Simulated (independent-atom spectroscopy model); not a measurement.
Simulated ion backscattering from a thin film (Rutherford cross sections with L'Ecuyer screening, mean atomic weights, no energy loss or resonances); ideal resolution, and atoms about as light as the ion give no peak. Conditions: 0.3 MeV ¹H ions, scattering angle 150°.

Question: Which composition gives this spectrum?

```tsv
energy (keV)	relative intensity
283.2	100.0
292.1	43.0
```

In this model the signal per atom, relative to the largest, is 0.273 for the peak at 283.2, 1.00 for the peak at 292.1.

A. CeZn₅
B. Ce₂Zn₁₇
C. CeZn₁₁
D. CeZn₃

Answer: B. Assignments: 283.2 Zn, 292.1 Ce. Intensity over signal per atom gives Zn 100.0/0.273 ≈ 370, Ce 43.0/1.00 ≈ 43, in the ratio 17 : 2.
